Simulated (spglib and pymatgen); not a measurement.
## MoPt2 structure problem

This cell was written in a non-standard basis with a shifted origin.

```cif
data_MoPt2
_chemical_formula_sum 'Mo1 Pt2'
_space_group_name_H-M_alt 'P 1'
_space_group_IT_number 1
_cell_length_a 9.20977
_cell_length_b 4.80686
_cell_length_c 8.75838
_cell_angle_alpha 136.921
_cell_angle_beta 31.050
_cell_angle_gamma 163.332
loop_
_space_group_symop_operation_xyz
  'x, y, z'
loop_
_atom_site_label
_atom_site_type_symbol
_atom_site_fract_x
_atom_site_fract_y
_atom_site_fract_z
_atom_site_occupancy
Mo1 Mo 0.97657 0.55505 0.46206 1
Pt1 Pt 0.63991 0.88173 0.79872 1
Pt2 Pt 0.31323 0.22837 0.12540 1
```

Problem. Determine the space group and list the independent atoms.

Solution. Orthorhombic, point group mmm, Pearson symbol oI6; the primitive cell holds 3 atoms. Sites, in one of the equivalent choices of origin:

Space group Immm (No. 71); a = 2.7575 Å, b = 3.9641 Å, c = 8.3130 Å, α = β = γ = 90.00°

| atom | site | symmetry | x | y | z |
|---|---|---|---|---|---|
| Mo | 2a | mmm | 0.0000 | 0.0000 | 0.0000 |
| Pt | 4i | mm2 | 0.0000 | 0.0000 | 0.3367 |

Coordinates from mp-952 of the Materials Project (computed, not measured). By spglib and pymatgen, symprec 0.01 Å.
